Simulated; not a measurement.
## HfMg$_{3}$: what symmetry allows forces and stress to be

```yaml
crystal:
  lattice:
    - [0.00000, 3.60037, 3.60037]
    - [3.54756, 0.00000, 3.60037]
    - [3.54756, 3.60037, 0.00000]
  atoms:
    - { symbol: Mg, position: [0.01133, 0.98867, 0.98867] }
    - { symbol: Mg, position: [0.23593, 0.26407, 0.26407] }
    - { symbol: Mg, position: [0.73593, 0.76407, 0.76407] }
    - { symbol: Hf, position: [0.51680, 0.48320, 0.48320] }
```

These are results of DFT PBE, scalar-relativistic, plane waves, PAW, not measurements.

Settings: cutoff 420 eV, Γ-centred mesh 10×10×10 on the computed 4-atom cell, Gaussian smearing of 0.10 eV; no spin polarisation.

This distorted cell has space group I4mm, with 8 operations.

**Question.** Without a calculation: in which directions can each atom feel a force?

**Answer.** A force must be left unchanged by every operation that keeps its atom in place, so it lies in the space that those operations leave fixed. Atoms that the group maps onto each other feel forces of one size.
```
atom site symmetry operations at the site equivalent to atom allowed force (Cartesian)
 Mg1            4mm                       8                   1   along (1.00, 0.00, 0.00)
 Mg2           2mm.                       4                   2   along (1.00, 0.00, 0.00)
 Mg3           2mm.                       4                   2   along (1.00, 0.00, 0.00)
 Hf4            4mm                       8                   4   along (1.00, 0.00, 0.00)
```

That leaves 3 independent force components of 12, tied by 1 condition that the forces sum to zero, so 2 remain. A relaxation in this cell that keeps the symmetry moves the atoms in these directions alone.

**Question.** And the stress tensor?

**Answer.** It must be invariant under the point group, which leaves 2 independent components: yz, xz, xy vanish; yy = zz.

**Question.** Do the computed values obey this?

**Answer.** Yes. Forces (eV/Å):
```
Mg1  0.434  0.000  0.000
Mg2 -0.730  0.000  0.000
Mg3 -0.730  0.000  0.000
Hf4  1.026  0.000  0.000
```

Stress (GPa, compression positive, xx yy zz yz xz xy): -2.22 -1.74 -1.74 0.00 0.00 0.00. The program imposes the same operations on density, forces and stress, so this confirms the analysis and is no independent test of the calculation.

Spin–orbit coupling is left out, which can shift energies with elements as heavy as these.

Time and hardware: the PBE single point behind this (4 atoms in its input) needed 33 s on one thread (processor not recorded). Launch command: `dft run input.yaml --threads 1 --pin off --max-ram 1331MiB --backend cpu --events-out ev --progress --plain --runs-dir out`. The program was a development build.
